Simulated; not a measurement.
Monolayer Ti$_{3}$C$_{2}$F$_{2}$ (M3X2T2 MXene-type, P-3m1 in the vacuum cell, 7 atoms) under equal strain ε along x and y, atoms relaxed, r²SCAN+D4 in a plane-wave PAW code. Strained cells keep size and symmetry, so buckling is not allowed; words on stability below refer to the unstrained layer.

```
ε (%)  tension xx (N/m)
-----  ----------------
-4               -18.69
-2                -8.88
0                  0.00
2                  7.83
4                     ?
```

### Question
Fit the shown tensions and predict the withheld one.

### Answer
A parabola gives σ = -0.02 + 417.5ε + (-1238)ε² N/m, whose slope estimates C11 + C12. At ε = 0.04 that is 14.70 N/m. The run itself gave 14.51 N/m.

The layer was typed in or built on a layer type; whether it exists free-standing was not checked. The r²SCAN+D4 relaxation kept the symmetry of its start; whether a distortion lowers the energy is not shown. No spin polarisation was allowed.

Potentials: the later of the program's two PAW sets.
